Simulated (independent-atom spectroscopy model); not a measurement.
Peak areas are calculated for a homogeneous solid (computed cross sections, dipole angular factors, TPP-2M paths, tabulated binding energies of the elements, no chemical shifts). The TPP-2M gap parameter is set to 0, which shortens the paths if the solid is an insulator. Listed are full shells bound by more than 14 eV, with kinetic energy above 150 eV and area above 1 % of the strongest (a doublet is listed only if both partners pass the cuts on binding and kinetic energy, and then whole if its stronger partner passes 1 %); Auger lines and the 2s levels of N, O and F are left out, and shallow levels are bands in real solids. Conditions: photon energy 1486.7 eV, 90° between source and analyser; density 7.524 g/cm³.

Q: Every element of the compound shows at least one peak. Which elements are present, and in what ratio?

| binding energy (eV) | relative intensity |
| --- | --- |
| 51.7 | 11.4 |
| 65.3 | 4.9 |
| 71.2 | 84.1 |
| 74.5 | 66.1 |
| 101.7 | 5.2 |
| 111.5 | 11.1 |
| 314.6 | 100.0 |
| 331.6 | 66.7 |
| 519.4 | 46.0 |
| 609.1 | 15.9 |
| 725.4 | 14.0 |

In this model the signal per atom, relative to the largest, is 1.00 for the peak at 314.6, 0.0221 for the peak at 111.5.

A: Be₅Pt. Assignments: 51.7 Pt 5p3/2, 65.3 Pt 5p1/2, 71.2 Pt 4f7/2, 74.5 Pt 4f5/2, 101.7 Pt 5s, 111.5 Be 1s, 314.6 Pt 4d5/2, 331.6 Pt 4d3/2, 519.4 Pt 4p3/2, 609.1 Pt 4p1/2, 725.4 Pt 4s. Intensity over signal per atom gives Pt 100.0/1.00 ≈ 100, Be 11.1/0.0221 ≈ 500, in the ratio 1 : 5.
